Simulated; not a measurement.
Input file for the program:

Input:
```yaml
crystal:
  lattice:
    - [0.0, 2.584281585, 2.584281585]
    - [2.584281585, 0.0, 2.584281585]
    - [2.584281585, 2.584281585, 0.0]
  atoms:
    - { symbol: Ru, position: [0.0, 0.0, 0.0] }
    - { symbol: Ta, position: [0.5, 0.5, 0.5] }
kpoints:
  mp_grid: { grid: [24, 24, 24] }
hamiltonian:
  xc: r2scan
  pseudopotentials: { kind: paw }
scf:
  occupations: { method: fermi_dirac, width: 0.1 }
elastic: { mode: relaxed_ion, stencil: two_point, amplitude: 0.005, f_tol: 0.0005 }
```

Output (shortened):

```
Pseudopotential: Ru, paw, valence charge 16
Pseudopotential: Ta, paw, valence charge 13
Functional definition: r2SCAN
Crystal: 2 atoms, lattice volume = 34.518 Å³
Basis set: ecut = 500 eV, 893 PW (Γ), exchange–correlation on 108×108×108 points (64 copies of the dense FFT grid, shifted against one another)
Bands: 19, of which v1, the nominal top of the filled ones, is band 15 counted from 1 (14 counted from 0)
Symmetry: 48 space group operations
Space group: Fm-3m (ITA 225), of the structure as read, at distance tolerance 3.3e-5 Å
k-points: 413 of 13824
SCF 1 converged in 13 iterations: F = -15834.375323 eV  dr2 = 1.50e-14
Crystal: 2 atoms, lattice volume = 34.518 Å³
SCF 2 converged in 2 iterations: F = -15834.375323 eV  dr2 = 1.35e-15
Crystal: 2 atoms, lattice volume = 34.346 Å³
Symmetry: 16 space group operations
k-points: 1063 of 13824
SCF 3 converged in 10 iterations: F = -15834.374083 eV  dr2 = 9.31e-14
Crystal: 2 atoms, lattice volume = 34.691 Å³
SCF 4 converged in 9 iterations: F = -15834.374454 eV  dr2 = 2.37e-15
Crystal: 2 atoms, lattice volume = 34.518 Å³
Symmetry: 8 space group operations
k-points: 1963 of 13824
SCF 5 converged in 11 iterations: F = -15834.375378 eV  dr2 = 6.25e-15
Crystal: 2 atoms, lattice volume = 34.518 Å³
SCF 6 converged in 8 iterations: F = -15834.375378 eV  dr2 = 4.22e-14
SCF converged after 2 iterations
Free energy (F): -15834.375323 eV
Harris-Foulkes:  -15834.375323 eV  (|F-HF|=1.09e-11)
Internal energy: -15834.336047 eV  (E = F + TS)
E sigma→0 (E₀):  -15834.355685 eV
Entropy (-TS):   -0.039276 eV (-19.638 meV/atom)
Fermi energy:    18.909624 eV
--- Per-component energies (eV) ---
  E_band       = -256.669854
  E_kinetic    = 884.435520
  E_local      = -2190.065499  (includes V_loc(G=0)·N_el)
  E_nonlocal   = 360.949051
  E_hartree    = 748.980151
  E_xc         = -388.428718
  E_vxc        = -489.188637  (∫ρ·V_xc dr)
  E_paw        = -11903.292757  (= ΣΔE_a)
  E_vpaw       = -351.205529  (= ΣTr[D̂ρ^β])
  E_aug_tail   = 0.000159  (compensation charges beyond the density's cutoff)
  E_vtau       = 30.444779  (kinetic-family band-sum trace: ∫τ·v_τ [+ j·A + Jᵃ·Aᵃ] dr)
  E_ewald      = -3345.846718
  E_core_change = -1.067236  (= ΣΔE_core)
  E_smearing   = -0.039276  (= −TS)
  E_closure    = 0.000000  (closes the sum)
  Σ components = -15834.375323   (vs F -15834.375323, Δ=0.00e0)
--- Forces (eV/Å), atoms counted from 1 ---
  atom   1  Ru     0.00000000     0.00000000     0.00000000
  atom   2  Ta     0.00000000     0.00000000     0.00000000
  max |Σ_I F_I| component: 0.0 eV/Å
--- Stress (GPa, compression-positive) ---
        0.156795       0.000000       0.000000
        0.000000       0.156795       0.000000
        0.000000       0.000000       0.156795
  P = ⅓ Tr σ = 0.1568 GPa (1.568 kbar)
--- Band table (eV; the first three rows and the last of 413) ---
  k-point 0: bands = ["-55.3944", "-51.1933", "-24.7139", "-24.7139", "-24.7139", "-16.9757", "-16.9757", "-16.9757", "10.9240", "14.1912", "14.1912", "14.7806", "14.7806", "14.7806", "23.0937", "23.0937", "23.0937", "25.6278", "25.6278"]
  k-point 1: bands = ["-55.3942", "-51.1934", "-24.7142", "-24.7138", "-24.7138", "-16.9787", "-16.9771", "-16.9771", "10.9688", "14.2184", "14.2184", "14.7798", "14.8072", "14.8072", "23.0348", "23.0618", "23.0618", "25.4919", "25.4919"]
  k-point 2: bands = ["-55.3937", "-51.1938", "-24.7151", "-24.7134", "-24.7134", "-16.9876", "-16.9811", "-16.9811", "11.1021", "14.3000", "14.3000", "14.7786", "14.8867", "14.8867", "22.8645", "22.9647", "22.9647", "25.1230", "25.1230"]
  k-point 412: bands = ["-55.3824", "-51.1978", "-24.7720", "-24.7720", "-24.7128", "-17.0801", "-17.0206", "-17.0206", "14.8736", "14.8736", "14.9760", "15.6312", "17.6477", "18.2837", "18.8553", "21.0181", "21.0181", "21.8119", "23.5368"]
--- Elastic constants: 2 strain directions × 2 members + reference (group order 48) ---
  dense FFT box of the reference and of every strained cell: 27×27×27
  strains applied: 11, 23; error gains: componentwise 1.00 (the most a stress slope's error grows in a printed constant), spectral 1.73 (1 for all six strains …
  C = ∂σ_k/∂η_j (tension-positive GPa; Voigt order 11 22 33 23 13 12):
       392.539    125.281    125.281      0.000      0.000      0.000
       125.281    392.539    125.281      0.000      0.000      0.000
       125.281    125.281    392.539      0.000      0.000      0.000
         0.000      0.000      0.000    -19.517      0.000      0.000
         0.000      0.000      0.000      0.000    -19.517      0.000
         0.000      0.000      0.000      0.000      0.000    -19.517
  reference stress σ⁰ (GPa):     -0.157     -0.157     -0.157      0.000      0.000      0.000
  moduli (Voigt/Reuss/Hill, GPa): K = 214.37/214.37/214.37   G = 41.74/-36.04/2.85   E = 8.52   ν = 0.493
  mechanically stable: NO (min eigenvalue of sym C = -19.52 GPa)
  strain η (Voigt 11):  stress-route row diagonal C_11 = 392.54 GPa, energy-path curvature d²(F+E_count+ΔE)/dδ²/Ω₀ = 392.44 GPa
         δ    σ_11 (GPa)             F (eV)   n_scf  n_hpsi   n_pw
    -5.000e-3      -2.1669      -15834.3740826      10  437077    897   relax 0 steps, max|allowed force component| 0.0 eV/Å
     5.000e-3       1.7585      -15834.3744537       9  387327    902   relax 0 steps, max|allowed force component| 0.0 eV/Å
  strain η (Voigt 23):  stress-route row diagonal C_44 = -19.52 GPa, energy-path curvature d²(F+E_count+ΔE)/dδ²/Ω₀ = -19.50 GPa
         δ    σ_23 (GPa)             F (eV)   n_scf  n_hpsi   n_pw
    -5.000e-3       0.0976      -15834.3753778      11  869078    903   relax 0 steps, max|allowed force component| 0.0 eV/Å
     5.000e-3      -0.0976      -15834.3753778       8  681930    903   relax 0 steps, max|allowed force component| 0.0 eV/Å
```

Cost: around 11 core-minutes (rough) on shared cores.

The start of the workflow was typed in or built on a structure type; neither database checked (COD, Materials Project) lists it. COD files the formula under space group No. 123, 221, so this rock-salt cell is a hypothetical model. Symmetry was held in the r²SCAN relaxation. At this level the phase is mechanically unstable. The run is not spin-polarised. Its formation energy is positive at this level, so it is also unstable against the elements. As this level gives no gap, shear constants depend on the k-mesh and smearing (Fermi–Dirac, 0.1 eV here). Spin–orbit coupling is left out wherever it is not named.

Potentials: the later of the program's two PAW sets.

The program is a plane-wave DFT code.
